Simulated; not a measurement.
Cr$_{2}$CF$_{2}$:
```xyz
5
Lattice="3.0391 0.0000 0.0000 -1.5196 2.6320 0.0000 0.0000 0.0000 35.0000" Properties=species:S:1:pos:R:3 pbc="T T F"
F      0.0000     1.7546    15.2887
Cr     1.5196     0.8773    16.4933
C      0.0000     0.0000    17.5000
Cr     0.0000     1.7546    18.5067
F      1.5196     0.8773    19.7113
```
The run is spin-polarised; directions of the spins, atom by atom: 0 ↓ 0 ↑ 0.
Free-standing layer in the xy plane with vacuum along z and no interaction between images.

Relaxed with PBE. Independent particles, no excitons; A = (ω/c) L ε₂ for a thin sheet at normal incidence, 0.1 eV broadening.

### Question
Tabulate the absorbance from PBE in a plane-wave PAW code.

### Answer


```csv
E (eV),A xx (%)
0.2,0.0
0.4,0.0
0.6,0.0
0.8,0.0
1.0,0.0
1.2,2.3
1.4,8.6
1.6,8.8
1.8,9.0
2.0,10.6
2.2,7.4
2.4,9.2
2.6,12.8
2.8,10.8
3.0,9.0
3.2,8.2
3.4,7.7
3.6,2.4
3.8,3.8
4.0,9.9
4.2,13.4
4.4,12.8
4.6,15.9
4.8,13.3
5.0,10.4
5.2,9.6
5.4,10.7
5.6,14.3
5.8,10.8
6.0,7.6
6.2,8.5
6.4,8.4
6.6,8.0
6.8,9.9
7.0,8.9
7.2,10.7
7.4,7.7
7.6,8.9
7.8,7.9
8.0,8.2
```

Space group P-3m1 (M2XT2 MXene (fcc sites)-type). The layer was typed in or built on a layer type; whether it exists free-standing was not checked. The cell was relaxed with PBE under the symmetry of its start, as lowered by the spin order; its stability against distortions is not shown here. The final state is antiferromagnetic, chosen from 4 collinear starts compared on coarse meshes (ties went to the first, and starts can fall back to one state), not a proven ground state. No Hubbard U is applied.

Potentials: the later of the program's two PAW sets.
